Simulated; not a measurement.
Ta$_{2}$O$_{5}$:
```
CELL_PARAMETERS angstrom
      3.66538     0.00000     0.00000
      0.00000     3.85670     0.00000
      0.00000     0.00000     6.45478
ATOMIC_POSITIONS crystal
  Ta 0.50000 0.00000 0.50000
  Ta 0.00000 0.00000 0.00000
  O  0.50000 0.50000 0.50000
  O  0.00000 0.00000 0.67966
  O  0.00000 0.00000 0.32034
  O  0.00000 0.50000 0.00000
  O  0.50000 0.00000 0.00000
```

Relaxed with r²SCAN. Special points in fractions of this cell's reciprocal vectors: Γ (0.000, 0.000, 0.000); X (0.500, 0.000, 0.000); S (0.500, 0.500, 0.000); Y (0.000, 0.500, 0.000); Z (0.000, 0.000, 0.500); U (0.500, 0.000, 0.500); R (0.500, 0.500, 0.500); T (0.000, 0.500, 0.500).

List the band energies nearest the valence-band maximum at these points for r²SCAN with spin–orbit coupling in a plane-wave PAW code.

In eV from the valence-band maximum; about four levels below and three above (degenerate sets whole), none deeper than 8.9 eV; points with the same levels are listed once.

```
k                    below                above
-  -----------------------  -------------------
Γ  -0.90 -0.90 -0.70 -0.70  0.79 0.79 1.22 1.22
X  -1.30 -1.30 -1.28 -1.28  0.56 0.56 0.95 0.95
S    -1.05 -1.05 0.00 0.00  0.93 0.93 3.75 3.75
Y  -1.42 -1.42 -0.91 -0.91  1.10 1.10 2.66 2.66
Z  -0.93 -0.93 -0.71 -0.71  1.24 1.24 1.41 1.41
U  -1.32 -1.32 -1.15 -1.15  0.63 0.63 1.22 1.22
R    -0.98 -0.98 0.00 0.00  1.26 1.26 3.59 3.59
T  -1.72 -1.72 -1.56 -1.56  1.70 1.70 3.30 3.30
```

Space group Pmmm. The workflow started from a Materials Project entry (that database holds measured and hypothetical structures alike); the Crystallography Open Database copy checked does not list it. COD files the formula under space group No. 49. Its standing as an ambient phase is unchecked. Symmetry was held in the r²SCAN relaxation. At this level the phase is dynamically unstable (imaginary phonons). The run is not spin-polarised.

Potentials: the earlier of the program's two PAW sets. The files were generated under PBE; for other functionals the program regenerates the frozen cores, and for LDA and PBEsol the local potential too.
